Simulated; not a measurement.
Here is the system:

OsC:
```
OsC
1.0
    0.00000     2.28296     2.28296
    2.28296     0.00000     2.28296
    2.28296     2.28296     0.00000
Os C
1 1
Direct
  0.00000   0.00000   0.00000
  0.25000   0.25000   0.25000
```

This is the PBEsol-relaxed structure.

Question: All from plane-wave PAW PBEsol, unless another level is named. Estimate the HSE06 gap on the PBEsol cell.

Answer: 0.66 eV.

Question: And the band gap?

Answer: 0.08 eV (indirect).

Question: Give the formation energy from the elements (no fitted shifts).

Answer: 0.74 eV/atom.

Question: Next, the gap with spin–orbit coupling?

Answer: none (metallic).

Space group F-43m (zinc blende). The start of the workflow was typed in or built on a structure type; neither database checked (COD, Materials Project) lists it. Its standing as an ambient phase is unchecked. The cell was relaxed with PBEsol under the symmetry of its start. At this level the phase is mechanically unstable. No spin polarisation was allowed. Its formation energy is positive at this level, so the cell may be metastable or incomplete. The references are the lowest solids computed at this level, not always the standard phases. Spin–orbit coupling is left out wherever it is not named.

Potentials: the earlier of the program's two PAW sets. The files were generated under PBE; for other functionals the program regenerates the frozen cores, and for LDA and PBEsol the local potential too.
